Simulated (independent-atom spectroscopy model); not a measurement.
Model calculation of the angle-resolved photoelectron peak ratio of a uniform film on a substrate, with effective attenuation lengths from TPP-2M inelastic mean free paths (nominal band gaps) corrected for elastic scattering by the single-scattering albedo, Dirac-Hartree-Slater cross sections, magic-angle geometry in the dipole approximation. Angles are from the surface normal. Film AlN (3.01 g/cm³) on GaN (6.15 g/cm³), photon energy 9251.7 eV, peaks Al 1s (film) and Ga 2s (substrate).

Attenuation lengths: 12.6 nm for the film peak in the film, 13.0 nm for the substrate peak in the film and 9.61 nm in the substrate.

Q: The model is R = R∞·[1 − exp(−d/(L_f cos θ))]/exp(−d/(L_s cos θ)), with L_f and L_s the lengths of the film and substrate peaks in the film, and R∞ = 0.8121 the ratio of the two bulk signals. How thick is the film?

| emission angle (°) | film/substrate ratio |
| --- | --- |
| 0 | 0.0601 |
| 10 | 0.0610 |
| 20 | 0.0641 |
| 30 | 0.0698 |
| 40 | 0.0793 |
| 45 | 0.0862 |
| 50 | 0.0953 |
| 55 | 0.107 |

A: d = 0.90 nm. At normal emission 1 − exp(−d/L_f) = 0.0690 and exp(−d/L_s) = 0.933, which gives R ≈ 0.0601.
